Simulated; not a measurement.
Input and command of a plane-wave DFT calculation:

```yaml
crystal:
  lattice:
    - [2.043779166, 1.1799764516, 6.6798362483]
    - [-2.043779166, 1.1799764516, 6.6798362483]
    - [0.0, -2.3599529033, 6.6798362483]
  atoms:
    - { symbol: Fe, position: [0.9974648977, 0.9974648977, 0.9974648977], spin: 4.0 }
    - { symbol: Fe, position: [0.5026352225, 0.5026352225, 0.5026352225], spin: 4.0 }
    - { symbol: P, position: [0.6250471333, 0.6250471333, 0.6250471333] }
    - { symbol: As, position: [0.1248527365, 0.1248527365, 0.1248527365] }
basis:
  ecutwfc: 420
kpoints:
  mp_grid: { grid: [6, 6, 6] }
hamiltonian:
  xc: pbe
scf:
  occupations: { method: gaussian, width: 0.1 }
  lower_state_search: "off"
output:
  forces: true
  stress: true
  eigenvalues: true
  populations: true
magnetization:
  spin_polarized: true
```

```bash
dft run input.yaml --threads 1 --pin off --max-ram 2560MiB --backend cpu --events-out ev --progress --plain --runs-dir out
```

Processor: AMD EPYC 7R43 64-Core Processor (Zen 3), 1 thread, on a host shared with other jobs.

**Question.** Estimate time, memory and problem size.

**Answer.** About 49 s on 1 thread of AMD EPYC 7R43 64-Core Processor (Zen 3) (shared host), peak memory 0.49 GiB. It solves 36 bands at 32 k points (the mesh reduced by the symmetry that the task leaves, which can be less than the crystal's) with about 1901 plane waves, in 21 SCF iterations.
